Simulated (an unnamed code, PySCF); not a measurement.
## CBr2F2 (SMILES FC(F)(Br)Br): properties at several levels of theory

```
quantity                             value                                                                level  conditions
--------------------------  --------------  -------------------------------------------------------------------  ----------
dipole moment                       0.24 D                                                 PBE/def2-TZVP, PySCF         [1]
dipole moment                       0.42 D                                               ωB97X/def2-TZVP, PySCF         [1]
highest occupied level            -7.24 eV                                                 PBE/def2-TZVP, PySCF         [1]
highest occupied level           -10.94 eV                                               ωB97X/def2-TZVP, PySCF         [1]
mean static polarisability      54.1 bohr³                                                 PBE/def2-TZVP, PySCF         [1]
mean static polarisability      51.8 bohr³                                               ωB97X/def2-TZVP, PySCF         [1]
orbital gap                        4.60 eV                                                 PBE/def2-TZVP, PySCF         [1]
orbital gap                       11.49 eV                                               ωB97X/def2-TZVP, PySCF         [1]
atomisation energy          363.5 kcal/mol  CCSD(T)/CBS(cc-pVTZ,cc-pVQZ) + [CCSDT(Q) - CCSD(T)]/cc-pVDZ, unnamed        [2]
```

[1] gas phase, geometry PBE0-D3(BJ)/def2-SVP. [2] electronic, to ground-state atoms. No spin-orbit coupling.

Read each number with its level of theory.

The unnamed code is a program for electronic structure.
